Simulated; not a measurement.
# PbFCl-type PaIO

Method: PBE, scalar-relativistic; collinear spin; PAW, 420 eV, 8×8×4 k-mesh, Gaussian smearing of 0.05 eV; PAW files: the program's generated set soft_2.

```cif
data_structure
_symmetry_space_group_name_H-M 'P 1'
_symmetry_Int_Tables_number 1
_cell_length_a 3.9348
_cell_length_b 3.9348
_cell_length_c 10.3348
_cell_angle_alpha 90.000
_cell_angle_beta 90.000
_cell_angle_gamma 90.000
_cell_volume 160.01
loop_
_atom_site_label
_atom_site_type_symbol
_atom_site_fract_x
_atom_site_fract_y
_atom_site_fract_z
_atom_site_occupancy
Pa1 Pa 0.50000 0.00000 0.12320 1
Pa2 Pa 0.00000 0.50000 0.87680 1
O1 O 0.00000 0.00000 0.00000 1
O2 O 0.50000 0.50000 0.00000 1
I1 I 0.50000 0.00000 0.69269 1
I2 I 0.00000 0.50000 0.30731 1
```

The start was a prototype's sites filled with these elements, not a measured cell.

Magnetic state: ferromagnetic, site spin moments Pa 1.16 μB.

The geometry was relaxed with PBE and stays fixed; the gap of the first row includes a band path, the others are on their meshes. A negative pressure means that the level wants a smaller cell.

```json
{"level": "PBE", "k-mesh": "8×8×4", "gap (eV)": "metal", "P (GPa)": "0.0", "largest spin moment (μB)": "1.16", "f electrons (Löwdin)": "2.09", "rough cost (core-min)": "–"}
```

**Question.** One more run on this cell gave a gap of zero (metallic), a pressure of -5.7 GPa, a largest spin moment of 1.09 μB. Which level was it?
A. LDA (8×8×4)
B. PBEsol (8×8×4)
C. r²SCAN (8×8×4, 500 eV)

**Answer.** A.

**Question.** One more run on this cell gave a gap of zero (metallic), a pressure of -3.6 GPa, a largest spin moment of 1.13 μB. Which level was it?
A. LDA (8×8×4)
B. PBEsol (8×8×4)
C. r²SCAN (8×8×4, 500 eV)

**Answer.** B.

The levels offered and not asked for:
```tsv
level	k-mesh	gap (eV)	P (GPa)	largest spin moment (μB)	f electrons (Löwdin)	rough cost (core-min)
r²SCAN	8×8×4, 500 eV	metal	1.4	1.24	2.08	7
```

**Why the levels differ.**

The pressures rise from LDA over PBEsol to PBE. The gradient terms favour an uneven density and so weaken the binding; PBEsol's are smaller than PBE's, and LDA has none.

No row holds spin–orbit coupling, which matters for elements this heavy.

Semilocal functionals without a Hubbard U often give a metal, as here, for f-electron compounds that are insulators. The run wasn't fully tested for a lower electronic state. The structure is built of weakly bound layers, and this functional has no dispersion term, so their spacing and all that hangs on it (volume, the soft elastic constants, low modes, dielectric constants) are poorly given.

r²SCAN ended with other occupations of the open shell than the first row, so part of its shift is a change of state

Levels after the first row that show no cost went on from its state.

Pressures are a third of the stress tensor's trace; costs are rough, on shared cores.
